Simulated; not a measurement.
A generated cell, not matched to a known phase here, of CuNi: P4/nmm, origin choice 1 (No. 129), tP4; a = 2.4789 Å, b = 2.4789 Å, c = 7.0356 Å, α = 90.00°, β = 90.00°, γ = 90.00°; Cu 2c (0.000, 0.500, 0.371); Ni 2c (0.500, 0.000, 0.119). Computed with PBEsol (plane waves to 420 eV, PAW, scalar-relativistic). Element references, the lowest calculated here: Ni (Fm-3m, ferromagnetic), Cu (Fm-3m).

Task: Predict the formation energy of this P4/nmm form of CuNi from the elements from PBEsol.

Result: 0.02 eV/atom.

This cell therefore lies 0.02 eV/atom above the hull of the other phases calculated: CuNi → Cu + Ni (Ni Fm-3m, Cu Fm-3m) releases that much. A lower structure of this composition may exist.

This is the hull of the energies calculated here, no anion corrections; phases that were not calculated are missing from it. Values are rounded to 0.01 eV/atom. Not shown to be the ambient phase of their composition (a lower form may be missing, and a cell relaxed within its start's symmetry can be a saddle point): CuNi (P4/nmm). Spin state reached: ferromagnetic (net 0.20 μB/atom); other spin orders were not run from this start.
